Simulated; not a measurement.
# Heat capacity near absolute zero

A cold calorimeter or bolometer resolves small energies when its absorber holds little heat, and in an insulator that falls as (T/Θ)³.

diamond serves as the reference. A cube of 10 mm edge at 0.3 K; all rows have a gap at this level.

Computed with a plane-wave PAW program. Debye temperature: r²SCAN, elastic tensor, Hill average; volume per atom, density: r²SCAN, relaxed cell.

The figures follow from the printed values by these rules: C per volume = 1944 J/(K·mol)(T/Θ)³/(0.6022 V) = 3228 (T/Θ)³/V; thermodynamic noise = √(k_B T² C_total); relative noise = noise/noise_ref.

| crystal | Debye temperature (K) | V (Å³/atom) | density (g/cm³) | C (J/K per cm³) | noise (eV) | noise (relative) |
|---|---|---|---|---|---|---|
| diamond, reference | 2270 | 5.64 | 3.54 | 1.321e-9 | 252.9 | 1.00 |
| SiC (P6₃mc, hP16) | 1190 | 10.33 | 3.22 | 5.007e-9 | 492.4 | 1.95 |
| TiO2 (Pbca) | 706 | 10.72 | 4.12 | 2.310e-8 | 1058 | 4.2 |
| α-cristobalite SiO2 | 561 | 14.33 | 2.32 | 3.445e-8 | 1291 | 5.1 |
| ZrO2 (Pbca, oP24) | 522 | 13.35 | 5.11 | 4.590e-8 | 1491 | 5.9 |

Started from generated or typed cells, with no claim that the phase is known: ZrO2 (Pbca, oP24), a hypothetical brookite-type cell and not the denser high-pressure Pbca phase of zirconia. Runs started from generated or typed cells of the structure named: diamond; TiO2 (brookite). Not checked to be the ambient phase: SiC (P6₃mc, hP16). Of the phases: diamond is metastable against graphite at zero pressure. Over 15 meV/atom above the lowest phase of their formula at hand: ZrO2 (Pbca, oP24) (60 meV/atom, r²SCAN). Spin–orbit coupling is left out unless named.

The steps for α-cristobalite SiO2:

1. C = 3228 × (0.3/561)³/14.33 = 3.445e-8 J/K per cm³
2. noise: 0.3 × √(1.3806×10⁻²³ × 3.445e-8 × 1.00)/1.602×10⁻¹⁹ = 1291 eV
3. relative noise: 1291/252.9 = 5.1

Ranking by relative noise, lowest first: diamond (1.00 ± 0.060), SiC (P6₃mc, hP16) (1.95 ± 0.12), TiO2 (4.2 ± 0.25), α-cristobalite SiO2 (5.1 ± 0.31), ZrO2 (Pbca, oP24) (5.9 ± 0.35). The ± follows from allowances picked for this note (Debye temperature 4 %, volume per atom 1 %), carried to first order and added in quadrature, each row's own inputs moving alone; ≈ joins neighbours closer than their two ± added in quadrature. On this figure 0 of 4 candidates do clearly better than the reference.

Wanted are low relative noise and high density; no other row betters these on both counts: diamond (1.00, 3.54); TiO2 (4.2, 4.12); ZrO2 (Pbca, oP24) (5.9, 5.11). The reference is on the front.

Θ comes from averaged elastic constants. Free carriers, two-level defects, nuclear spins and metal films add heat capacity that the Debye law lacks. Where several phases of a formula are at hand, those over 0.1 eV/atom above the lowest were not drawn (by r²SCAN where it compared them, else by the largest value; a layered or molecular lowest phase counts only with a dispersion term); other phases could lie lower still. The rows are a sample and no shortlist: familiar crystals first, some related and some not, whatever their agreement with measurement; tables with many equal figures were not kept. Limits of the draw: gap over 1 eV but for Si, Ge and GaAs, no magnets; for moduli and speeds, an anisotropy index under 2.5, no layered crystals; no unfamiliar magnets, and cubic perovskites only if shown or known to be stable. As a rule kept out of such tables: 4f compounds, open-shell compounds run without a Hubbard term, cells found unstable in the tests at hand, cells close to a higher symmetry, and runs set to a pressure or over 12 % in volume from the crystal's fullest run.
